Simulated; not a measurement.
AlN (wurtzite, P6_3mc) at seven volumes, r²SCAN in a plane-wave PAW code, shape and atoms relaxed at each. One row is withheld.

```
V (Å³/atom)  P (GPa)  gap on the k-mesh (eV)
-----------  -------  ----------------------
9.465          23.65                    5.70
9.777              ?                       ?
10.089          6.78                    5.14
10.401          0.00                    4.87
10.714         -5.87                    4.61
11.026        -10.95                    4.36
11.338        -15.34                    4.12
```

Question: Fit the shown pressures and predict the withheld one.

Answer: P = (3/2)B₀(x^(7/2) − x^(5/2))[1 + (3/4)(B′ − 4)(x − 1)] with x = (V₀/V)^(2/3). Least squares on the six rows gives V₀ = 10.401 Å³/atom, B₀ = 210 GPa, B′ = 3.80. At V = 9.777, x = 1.0421 and P = 14.61 GPa. The run itself gave 14.61 GPa.

Question: Do the same for the gap.

Answer: A parabola in y = ln(V/V₀) gives E_g = 4.87 + (-8.8)y + (0)y² eV; at y = -0.0619 that is 5.41 eV. The run gave 5.42 eV.

Symmetry was held in the r²SCAN relaxation; phonons on a q-mesh show no instability.

Potentials: the earlier of the program's two PAW sets. The files were generated under PBE; for other functionals the program regenerates the frozen cores, and for LDA and PBEsol the local potential too.
